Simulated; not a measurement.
# ScAl2 and its competing phases

The calculation used DFT PBE, scalar-relativistic, plane waves, PAW. All cells share a 420 eV cutoff and Γ-centred k meshes spaced at most about 0.3 Å⁻¹ (about 0.25 or finer for metals, 2π included). Spin is collinear in cells that carry moments; the others ran without spin or lost their moments.

Energies over the elements count from the elements' standard structures at the same level, with no fitted energy shifts.

All energies are static (0 K, no zero-point motion). Another magnetic order may lie lower.

The competitors are the elements and 5 reference phases of this chemical system (from databases or known types: Sc2Al, Sc3Al, ScAl, ScAl2, ScAl3), relaxed at the same level; other known phases may be missing.

The candidate was reached from: a relaxed cell, shaken at random and relaxed again.

```cif
data_structure
_symmetry_space_group_name_H-M 'P2_1/m'
_symmetry_Int_Tables_number 11
_cell_length_a 3.0225
_cell_length_b 2.9547
_cell_length_c 13.0851
_cell_angle_alpha 90.000
_cell_angle_beta 90.787
_cell_angle_gamma 90.000
_cell_volume 116.85
loop_
_atom_site_label
_atom_site_type_symbol
_atom_site_symmetry_multiplicity
_atom_site_Wyckoff_symbol
_atom_site_fract_x
_atom_site_fract_y
_atom_site_fract_z
_atom_site_occupancy
Sc1 Sc 2 e 0.99314 0.75000 0.24988 1
Al1 Al 2 e 0.48107 0.25000 0.08825 1
Al2 Al 2 e 0.49696 0.75000 0.58844 1
```

**Question.** Where does it stand against these competitors?

**Answer.** Not the lowest form: another structure of the same formula lies lower. Its formation energy is -0.197 eV/atom. The lowest competing phase at this composition is this:

```json
{"phase": "ScAl2", "space group": "Fd-3m (No. 227)", "source": "Materials Project", "share of atoms": "1.0000", "ΔE_f (eV/atom)": "-0.483"}
```

The candidate lies 0.29 eV/atom above this phase. The candidate matches no cell in the subsets of the Crystallography Open Database and the Materials Project at hand. The margin is far too high for a likely synthesis. It carries parallel moments up to 0.2 μB.
